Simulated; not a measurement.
Unnamed-code input:

Unnamed-code input:
```yaml
crystal:
  lattice:
    - [3.3733943012, 0.0, 0.0]
    - [-1.6866971506, 2.9214451618, 0.0]
    - [0.0, 0.0, 5.6242073455]
  atoms:
    - { symbol: Sn, position: [0.3333333333, 0.6666666667, 0.75] }
    - { symbol: Sn, position: [0.6666666667, 0.3333333333, 0.25] }
kpoints:
  mp_grid: { grid: [14, 14, 7] }
basis: { xc_grid: 2 }
hamiltonian:
  xc: pbe
  pseudopotentials: { paw: { folder: ./paw }, kind: paw }
scf:
  occupations: { method: gaussian, width: 0.1 }
relax:
  f_tol: 0.01
  max_steps: 60
  cell: { stress_tol: 0.008 }
output: { eigenvalues: true }
```

Output (shortened):

```
Relaxation: its limit of steps is 60 (relax.max_steps)
Pseudopotentials: kind: paw
Pseudopotential: Sn, paw, valence charge 14
Functional definition: PBE
Crystal: 2 atoms, lattice volume = 55.428 Å³
Basis set: ecut = 420 eV, 1099 PW (Γ), exchange–correlation on 48×48×80 points (8 copies of the dense FFT grid, shifted against one another)
Bands: 18, of which v1, the nominal top of the filled ones, is band 14 counted from 1 (13 counted from 0)
Symmetry: 24 space group operations
Space group: P63/mmc (ITA 194), of the structure as read, at distance tolerance 3.8e-5 Å
k-points: 96 of 1372
Initial density: superposition of atomic densities (chi_scale 0.1, normalization cell)
Initial wavefunctions: pseudopotential atomic-orbital guess
Eigensolver: davidson
Functional: x = pbe(κ = 0.804, μ = 0.2195149727645171), c = pbe(β = 0.06672455060314922)
all-band conjugate gradients solve this SCF's bands
SCF 1 converged in 7 iterations: F = -12048.452196 eV  dr2 = 4.81e-9
relax step   1: F+E_penalty+E_count = -12048.45219590 eV  Δ(F+E_penalty+E_count) = +0.000e0 eV  max|allowed force component| = 7.401e-17 eV/Å  Δτ_max = 0.0000 Å  P = -0.077 GPa  Ω = 55.428 Å³  (7 SCF iters, dr2 threshold 1.00e-7 eV, accepted)
density extrapolation: transplant  |δρ|_rms = 8.278e-3 e/Å³  SAD shift = 2.277e-3 e/Å³
Crystal: 2 atoms, lattice volume = 55.325 Å³
Initial density: handed on by an earlier stage of this run
Initial wavefunctions: those handed on with the density
SCF 2 converged in 3 iterations: F = -12048.452308 eV  dr2 = 5.03e-9
relax step   2: F+E_penalty+E_count = -12048.45230803 eV  Δ(F+E_penalty+E_count) = -1.121e-4 eV  max|allowed force component| = 2.452e-16 eV/Å  Δτ_max = 0.0000 Å  P = +0.018 GPa  Ω = 55.325 Å³  energy of the carried Pulay correction = +6.819e-6 eV  (3 SCF …
density extrapolation: transplant  |δρ|_rms = 8.293e-3 e/Å³  SAD shift = 1.275e-2 e/Å³
Crystal: 2 atoms, lattice volume = 55.107 Å³
SCF 3 converged in 4 iterations: F = -12048.452285 eV  dr2 = 1.74e-8
relax step   3: F+E_penalty+E_count = -12048.45228530 eV  Δ(F+E_penalty+E_count) = +2.273e-5 eV  max|allowed force component| = 1.619e-17 eV/Å  Δτ_max = 0.0000 Å  P = +0.276 GPa  Ω = 55.107 Å³  energy of the carried Pulay correction = +2.183e-5 eV  (4 SCF …
density extrapolation: transplant  |δρ|_rms = 8.329e-3 e/Å³  SAD shift = 7.882e-3 e/Å³
Crystal: 2 atoms, lattice volume = 55.325 Å³
SCF 4 converged in 8 iterations: F = -12048.452563 eV  dr2 = 3.37e-14
relax step   4: F+E_penalty+E_count = -12048.45256333 eV  Δ(F+E_penalty+E_count) = -2.553e-4 eV  max|allowed force component| = 8.789e-17 eV/Å  Δτ_max = 0.0000 Å  P = +0.040 GPa  Ω = 55.325 Å³  energy of the carried Pulay correction = +7.075e-6 eV  (8 SCF iters, accepted)
density extrapolation: transplant  |δρ|_rms = 8.294e-3 e/Å³  SAD shift = 6.277e-3 e/Å³
Crystal: 2 atoms, lattice volume = 55.367 Å³
SCF 5 converged in 4 iterations: F = -12048.452557 eV  dr2 = 4.45e-9
relax step   5: F+E_penalty+E_count = -12048.45255746 eV  Δ(F+E_penalty+E_count) = +5.876e-6 eV  max|allowed force component| = 3.932e-17 eV/Å  Δτ_max = 0.0000 Å  P = +0.041 GPa  Ω = 55.367 Å³  energy of the carried Pulay correction = +4.576e-6 eV  (4 SCF …
density extrapolation: transplant  |δρ|_rms = 8.286e-3 e/Å³  SAD shift = 3.356e-3 e/Å³
Crystal: 2 atoms, lattice volume = 55.380 Å³
SCF 6 converged in 7 iterations: F = -12048.452613 eV  dr2 = 1.73e-13
relax step   6: F+E_penalty+E_count = -12048.45261314 eV  Δ(F+E_penalty+E_count) = -4.981e-5 eV  max|allowed force component| = 1.480e-16 eV/Å  Δτ_max = 0.0000 Å  P = +0.009 GPa  Ω = 55.380 Å³  energy of the carried Pulay correction = +3.618e-6 eV  (7 SCF iters, accepted)
density extrapolation: transplant  |δρ|_rms = 8.285e-3 e/Å³  SAD shift = 1.931e-4 e/Å³
Crystal: 2 atoms, lattice volume = 55.390 Å³
SCF 7 converged in 3 iterations: F = -12048.452613 eV  dr2 = 5.29e-11
relax step   7: F+E_penalty+E_count = -12048.45261277 eV  Δ(F+E_penalty+E_count) = +3.746e-7 eV  max|allowed force component| = 1.480e-16 eV/Å  Δτ_max = 0.0000 Å  P = +0.000 GPa  Ω = 55.390 Å³  energy of the carried Pulay correction = +2.915e-6 eV  (3 SCF …
Crystal: 2 atoms, lattice volume = 55.390 Å³
Initial wavefunctions: pseudopotential atomic-orbital guess (no wavefunctions were taken with the density)
SCF 8 converged in 6 iterations: F = -12048.452611 eV  dr2 = 7.83e-14
relax step   8: F+E_penalty+E_count = -12048.45261052 eV  Δ(F+E_penalty+E_count) = +2.246e-6 eV  max|allowed force component| = 1.480e-16 eV/Å  Δτ_max = 0.0000 Å  P = +0.000 GPa  Ω = 55.390 Å³  stress off target by 5.93e-4 GPa  SCF on the basis re-selected at …
SCF converged after 6 iterations
Stability not checked: this state was not tested for a lower state beside it, because too few of the mixer's solves of this state at the end of the SCF gave a …
Free energy (F): -12048.452611 eV
Harris-Foulkes:  -12048.452611 eV  (|F-HF|=3.64e-12)
Internal energy: -12048.446795 eV  (E = F + TS)
E sigma→0 (E₀):  -12048.449703 eV
Entropy (-TS):   -0.005815 eV (-2.908 meV/atom)
Fermi energy:    10.672794 eV
--- Per-component energies (eV) ---
  E_band       = -167.290637
  E_kinetic    = 333.058124
  E_local      = -1992.089249  (includes V_loc(G=0)·N_el)
  E_nonlocal   = 289.697852
  E_hartree    = 1003.083583
  E_xc         = -251.228717
  E_vxc        = -159.643965  (∫ρ·V_xc dr)
  E_paw        = -8737.167240  (= ΣΔE_a)
  E_vpaw       = -644.481156  (= ΣTr[D̂ρ^β])
  E_aug_tail   = 0.000578  (compensation charges beyond the density's cutoff)
  E_ewald      = -2693.801727
  E_smearing   = -0.005815  (= −TS)
  E_closure    =  0.000000  (closes the sum)
  Σ components = -12048.452611   (vs F -12048.452611, Δ=0.00e0)
--- Forces (eV/Å), atoms counted from 1 ---
  atom   1  Sn     0.00000000     0.00000000     0.00000000
  atom   2  Sn     0.00000000     0.00000000     0.00000000
  max |Σ_I F_I| component: 5.55e-17 eV/Å
--- Stress (GPa, compression-positive) ---
       -0.000286       0.000000       0.000000
        0.000000      -0.000286       0.000000
        0.000000       0.000000       0.000593
  P = ⅓ Tr σ = 0.0000 GPa (0.000 kbar)
  The stress holds the Pulay correction. Without it, at fixed plane waves, as pw.x and ABINIT print it: P = -0.0105 GPa
  The stress includes an estimate of the error left by incomplete SCF convergence (largest component 0.0000 GPa).
--- Band table (eV; the first three rows and the last of 96) ---
  k-point 0: bands = ["-10.8875", "-10.8773", "-10.8719", "-10.8719", "-10.8633", "-10.8633", "-10.8180", "-10.8180", "-10.7417", "-10.7417", "-0.3131", "3.5963", "6.0878", "16.6990", "16.6990", "17.7389", "18.3149", "18.3149"]
  k-point 1: bands = ["-10.8867", "-10.8775", "-10.8739", "-10.8739", "-10.8649", "-10.8649", "-10.8118", "-10.8118", "-10.7443", "-10.7443", "-0.2147", "3.0348", "6.8500", "16.5294", "16.7766", "16.7766", "18.2501", "18.2501"]
  k-point 2: bands = ["-10.8847", "-10.8784", "-10.8767", "-10.8767", "-10.8690", "-10.8690", "-10.7973", "-10.7973", "-10.7520", "-10.7520", "0.0803", "2.1013", "8.3823", "14.4135", "16.9994", "16.9994", "18.0454", "18.0454"]
  k-point 95: bands = ["-10.8806", "-10.8794", "-10.8461", "-10.8230", "-10.8157", "-10.8098", "-10.7850", "-10.7832", "-10.7392", "-10.7356", "5.3581", "5.5548", "7.7224", "7.9627", "8.8441", "9.4524", "14.9019", "15.2451"]
  band table: 18 of 18 bands, residual norms ≤ 1.0e-3 eV
--- Relaxed structure (7 steps of the walk, 5 accepted, 1 SCFs on fresh bases) ---
  F+E_penalty+E_count = -12048.45261052 eV   max|allowed force component| = 1.480e-16 eV/Å   (the final SCF, on the basis selected at the relaxed cell)
to start a new deck from the relaxed geometry:
  cell:  # Å, volume = 55.3903 Å³
    - [3.3586407327652172, 0.0, 0.0]
    - [-1.6793203663826086, 2.9086681967598604, 0.0]
    - [0.0, 0.0, 5.669909650636234]
  atoms:
    - { symbol: Sn, position: [0.3333333333333333, 0.6666666666666666, 0.75] }
    - { symbol: Sn, position: [0.6666666666666666, 0.3333333333333333, 0.25] }
```

Cost: very roughly 24 core-seconds on shared cores.

Space group P6_3/mmc (hcp (Mg type)). The start of the workflow was typed in or built on a structure type; neither database checked (COD, Materials Project) lists it. It is not the phase usual at ambient conditions (space group No. 141). Symmetry was held in the PBE relaxation; whether a distortion lowers the energy is not shown. Scalar-relativistic: spin–orbit coupling is off unless named, which matters more the heavier the elements.

Potentials: the earlier of the program's two PAW sets.

The unnamed code is a plane-wave DFT program.
